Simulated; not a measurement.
**Data sheet: K2Sn2O3 (DFT)**

K₂Sn₂O₃:
```xyz
14
Lattice="-4.1558 4.1558 4.1558 4.1558 -4.1558 4.1558 4.1558 4.1558 -4.1558" Properties=species:S:1:pos:R:3 pbc="T T T"
K      1.9924    -1.9924     2.1634
K      2.1634     1.9924    -1.9924
K      1.9924     1.9924     1.9924
K     -1.9924     2.1634     1.9924
Sn     0.0238     0.0238     0.0238
Sn    -0.0238     4.1320     0.0238
Sn     0.0238    -0.0238     4.1320
Sn     4.1320     0.0238    -0.0238
O     -2.0779     3.9651     4.1558
O      2.0779     0.1908     4.1558
O      4.1558    -2.0779     3.9651
O      4.1558     2.0779     0.1908
O      3.9651     4.1558    -2.0779
O      0.1908     4.1558     2.0779
```

Space group I2_13 (No. 199); conventional cell a = b = c = 8.312 Å, α = β = γ = 90.00°.

Method: PBEsol (plane waves, PAW). Geometry: relaxed at this level of theory. Other levels are named where they apply.

Cell and energy:

```yaml
volume_per_atom: 20.51 Å³
density: 4.21 g/cm³
Formation energy from the elements (no fitted shifts): -1.45 eV/atom
```

Electronic structure:

```yaml
band_gap: 1.07 eV (indirect)
valence_band_maximum: at H
conduction_band_minimum: on the Γ–H line, 83 % of the way from Γ (6 equivalent valleys)
smallest_direct_gap_on_the_standard_path: 1.12 eV
electron_effective_mass: 0.42, 0.49, 1.8 mₑ (principal values)
hole_effective_mass: 0.20 mₑ (isotropic)
HSE06 gap on the PBEsol cell: 1.76 eV
Gap with spin–orbit coupling: 0.95 eV
```

Mechanics:

```yaml
Bulk modulus (Birch–Murnaghan fit): 25.0 GPa
Pressure derivative B′: 5.2
Elastic constants (relaxed ions, GPa): C11 = 43.3, C12 = 16.1, C44 = 19.7
mechanical_stability: stable (all eigenvalues of C positive)
hill_bulk_and_shear_moduli: 25.1 and 17.0 GPa
Young's modulus: 41.6 GPa
Poisson's ratio: 0.22
debye_temperature_from_the_elastic_constants: 242 K
Piezoelectric stress constants (proper, relaxed ions, C/m²): e14 = e25 = e36 = 0.03
```

Phonons:

```yaml
Highest zone-centre frequency (without LO–TO term): 77.5 meV
zone_centre_stability: no imaginary mode at Γ
dynamical_stability_on_the_path: stable (no imaginary branch)
zero_point_energy: 39.1 meV/atom
Vibrational entropy at 300 K: 32.5 J/(K·mol of atoms)
```

The workflow started from a Materials Project entry (that database holds measured and hypothetical structures alike); the Crystallography Open Database copy checked does not list it. COD files the formula under space group No. 166. Whether it is the stable phase at ambient conditions was not checked. The cell was relaxed with PBEsol under the symmetry of its start. Signs of piezoelectric constants follow the polarity of the cell as given. The references are the lowest solids computed at this level, not always the standard phases (solids in place of the gases). Spin–orbit coupling is left out wherever it is not named.

Potentials: the later of the program's two PAW sets.
